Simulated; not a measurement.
## Data sheet: MgRh (DFT)

MgRh (CsCl type, Pm-3m), a = b = c = 3.122 Å, α = β = γ = 90.00°.

Space group Pm-3m (No. 221), CsCl type; conventional cell a = 3.122 Å, b = 3.122 Å, c = 3.122 Å, α = 90.00°, β = 90.00°, γ = 90.00°.

Method: DFT-PBE with PAW potentials. Structure relaxed to zero pressure with the same functional. Other levels are named where they apply.

**Cell and energy**

```yaml
volume_per_atom: 15.22 Å³
density: 6.94 g/cm³
Formation energy from the elements (no fitted shifts): -42 kJ/mol of atoms
```

**Electronic structure**

```yaml
electronic_character: metallic (no gap)
Density of states at the Fermi level: 0.50 states/eV per atom (mean over ±0.08 eV)
```

The workflow started from a Materials Project entry (that database holds measured and hypothetical structures alike); the Crystallography Open Database files this formula in space group No. 221, but the cells were not matched. Whether it is the stable phase at ambient conditions was not checked. The PBE relaxation kept the symmetry of its start; whether a distortion lowers the energy is not shown. The run is not spin-polarised. The references are the lowest solids computed at this level, not always the standard phases. Spin–orbit coupling is left out wherever it is not named.

Potentials: the later of the program's two PAW sets.
